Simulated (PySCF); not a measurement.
## C4H10Si2 (SMILES C[Si@H]1C=CC[SiH2]1): properties at several levels of theory

| quantity | value | level | conditions |
|---|---|---|---|
| dipole moment | 0.78 D | CAM-B3LYP/def2-TZVP, PySCF | [1] |
| dipole moment | 0.92 D | PBE/def2-TZVP, PySCF | [1] |
| highest occupied level | -8.63 eV | CAM-B3LYP/def2-TZVP, PySCF | [1] |
| highest occupied level | -6.26 eV | PBE/def2-TZVP, PySCF | [1] |
| mean static polarisability | 99.2 bohr³ | CAM-B3LYP/def2-TZVP, PySCF | [1] |
| mean static polarisability | 104 bohr³ | PBE/def2-TZVP, PySCF | [1] |
| orbital gap | 9.47 eV | CAM-B3LYP/def2-TZVP, PySCF | [1] |
| orbital gap | 4.99 eV | PBE/def2-TZVP, PySCF | [1] |

[1] gas phase, geometry PBE0-D3(BJ)/def2-SVP.

Each value carries the errors of the level beside it; levels differ from row to row.
